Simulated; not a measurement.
Starting cell, CoPdO2 (delafossite type, space group R-3m):

```
CoPdO2
1.0
    1.40743     0.81258     5.87743
   -1.40743     0.81258     5.87743
    0.00000    -1.62516     5.87743
Pd Co O
1 1 2
Direct
  0.00000   0.00000   0.00000
  0.50000   0.50000   0.50000
  0.11259   0.11259   0.11259
  0.88741   0.88741   0.88741
```

In this cell atom 3 (O, nearest neighbour Co at 1.884 Å; its periodic images, 2.8 Å or more away, move with it) is moved by s towards the nearest neighbour, unit vector (0.000, 0.863, 0.506); all other atoms and the cell stay fixed.

All values below come from PBEsol (plane waves to 420 eV, PAW, scalar-relativistic). k mesh 13×13×13 (Γ-centred), Fermi-Dirac smearing 0.05 eV. Energies are smeared free energies. With partly filled bands, energies and forces of such displacements shift with the k mesh and the smearing. CoPdO2 is run without spin polarisation and with no Hubbard U. CoPdO2 was placed on the delafossite prototype; in this space group it isn't among the measured cells at hand, so whether it has been observed is unchecked. CoPdO2 was relaxed with its symmetry unable to fall. The zero of ΔE is the undisplaced structure.

The scan covers s from -0.380 to 0.380 Å in 11 points.

**Question.** Is this a single well or a double well?

**Answer.** A single well with its minimum at or next to zero displacement.

**Question.** Is the energy the same for displacements of ±0.380 Å, and if not, which side lies higher?

**Answer.** Not even: the positive side lies higher at ±0.380 Å. With its periodic images moving along, the atom's site symmetry in this cell is 3m.

**Question.** What force acts on the atom along the line at s = -0.380 Å?

**Answer.** 3.26 eV/Å.

**Question.** What is the energy change at s = 0.380 Å?

**Answer.** 2138 meV/cell.

**Question.** What is the force constant k = d²E/ds² of this move at s = 0?

**Answer.** 18.6 eV/Å².

(A displaced cell: forces are minus the slopes of the energy, force constants its curvatures, and phonons follow from these.)
